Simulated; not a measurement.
Total density of states per atom from the unnamed program at the PBEsol level (PAW), in 0.25 eV bins, energy from the Fermi level:

```json
[
 {"E (eV)": "-7.85", "states/eV/atom": "0.20"},
 {"E (eV)": "-7.60", "states/eV/atom": "0.29"},
 {"E (eV)": "-7.35", "states/eV/atom": "0.30"},
 {"E (eV)": "-7.10", "states/eV/atom": "0.32"},
 {"E (eV)": "-6.85", "states/eV/atom": "0.33"},
 {"E (eV)": "-6.60", "states/eV/atom": "0.21"},
 {"E (eV)": "-6.35", "states/eV/atom": "0.37"},
 {"E (eV)": "-6.10", "states/eV/atom": "0.26"},
 {"E (eV)": "-5.85", "states/eV/atom": "0.22"},
 {"E (eV)": "-5.60", "states/eV/atom": "0.21"},
 {"E (eV)": "-5.35", "states/eV/atom": "0.33"},
 {"E (eV)": "-5.10", "states/eV/atom": "0.38"},
 {"E (eV)": "-4.85", "states/eV/atom": "0.44"},
 {"E (eV)": "-4.60", "states/eV/atom": "0.31"},
 {"E (eV)": "-4.35", "states/eV/atom": "0.32"},
 {"E (eV)": "-4.10", "states/eV/atom": "0.37"},
 {"E (eV)": "-3.85", "states/eV/atom": "0.48"},
 {"E (eV)": "-3.60", "states/eV/atom": "0.48"},
 {"E (eV)": "-3.35", "states/eV/atom": "0.50"},
 {"E (eV)": "-3.10", "states/eV/atom": "0.50"},
 {"E (eV)": "-2.85", "states/eV/atom": "0.54"},
 {"E (eV)": "-2.60", "states/eV/atom": "0.63"},
 {"E (eV)": "-2.35", "states/eV/atom": "0.77"},
 {"E (eV)": "-2.10", "states/eV/atom": "0.84"},
 {"E (eV)": "-1.85", "states/eV/atom": "0.45"},
 {"E (eV)": "-1.60", "states/eV/atom": "0.47"},
 {"E (eV)": "-1.35", "states/eV/atom": "0.36"},
 {"E (eV)": "-1.10", "states/eV/atom": "0.38"},
 {"E (eV)": "-0.85", "states/eV/atom": "0.22"},
 {"E (eV)": "-0.60", "states/eV/atom": "0.14"},
 {"E (eV)": "-0.35", "states/eV/atom": "0.08"},
 {"E (eV)": "-0.10", "states/eV/atom": "0.06"},
 {"E (eV)": "0.15", "states/eV/atom": "0.25"},
 {"E (eV)": "0.40", "states/eV/atom": "0.30"},
 {"E (eV)": "0.65", "states/eV/atom": "0.27"},
 {"E (eV)": "0.90", "states/eV/atom": "0.38"},
 {"E (eV)": "1.15", "states/eV/atom": "0.38"},
 {"E (eV)": "1.40", "states/eV/atom": "0.57"},
 {"E (eV)": "1.65", "states/eV/atom": "0.49"},
 {"E (eV)": "1.90", "states/eV/atom": "0.53"},
 {"E (eV)": "2.15", "states/eV/atom": "0.50"},
 {"E (eV)": "2.40", "states/eV/atom": "0.64"},
 {"E (eV)": "2.65", "states/eV/atom": "0.65"},
 {"E (eV)": "2.90", "states/eV/atom": "0.66"},
 {"E (eV)": "3.15", "states/eV/atom": "0.65"},
 {"E (eV)": "3.40", "states/eV/atom": "0.65"},
 {"E (eV)": "3.65", "states/eV/atom": "0.53"},
 {"E (eV)": "3.90", "states/eV/atom": "0.48"},
 {"E (eV)": "4.15", "states/eV/atom": "0.57"},
 {"E (eV)": "4.40", "states/eV/atom": "0.58"},
 {"E (eV)": "4.65", "states/eV/atom": "0.63"}
]
```

Which compound is it?
A. SiC, zinc blende
B. Si, Ia-3 (Si on 16c)
C. TaSi2, P6_422 (Ta on 3c, Si on 6i)
D. TiSi2, Cmcm (Ti on 4c, Si on 4c, Si on 4c)

B, Si, Ia-3 (Si on 16c). Within 0.5 eV of the Fermi level: Si 3p 74 %, Si 3s 18 %, outside the projected shells 7 %. Projections are on Löwdin-orthogonalised atomic valence shells; empty p or d shells of many metals are not among them.

The workflow started from an entry of the Crystallography Open Database (COD), which files this formula under 3 space groups. It is not the phase usual at ambient conditions (space group No. 227). The cell was relaxed with PBEsol under the symmetry of its start; its stability against distortions is not shown here.

Potentials: the earlier of the program's two PAW sets. The files were generated under PBE; for other functionals the program regenerates the frozen cores, and for LDA and PBEsol the local potential too.
